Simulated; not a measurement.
A: RhSi (space group Pnma), a = 5.537 Å, b = 3.061 Å, c = 6.369 Å, α = β = γ = 90.00°
B: Sn4Pd (space group Ccce), a = 6.443 Å, b = 11.422 Å, c = 6.398 Å, α = 90.00°, β = 90.00°, γ = 90.00°
C: CrO₂ (rutile), a = 4.3924 Å, b = 4.3924 Å, c = 2.8875 Å, α = 90.00°, β = 90.00°, γ = 90.00°

Scan: energy against volume (even scaling of the relaxed cell, symmetry kept). One method and one kind of scan serve all of them; meshes and ranges differ. All were relaxed with their symmetry unable to fall. At this level RhSi is a metal, with bands that overlap by about 0.2 eV. CrO2 is run spin-polarised and with no Hubbard U. Relaxed CrO2 ends ferromagnetic. RhSi is run without spin polarisation. Sn4Pd is run without spin polarisation. This structure of RhSi comes from the Materials Project and wasn't matched to a measured cell, so whether it has been observed is unchecked. Other magnetic orders were not checked, so this need not be the ground state. (This holds for the magnetic or f-shell members.)

Question: Order them by bulk modulus at fixed cell shape (fitted) (lowest first) at the level PBEsol (plane waves to 420 eV, PAW, scalar-relativistic).

Answer: B (68.6 GPa), A (222 GPa), C (260 GPa)

(A scan under strain: stresses follow from slopes of the energy per volume, elastic moduli from its curvatures.)
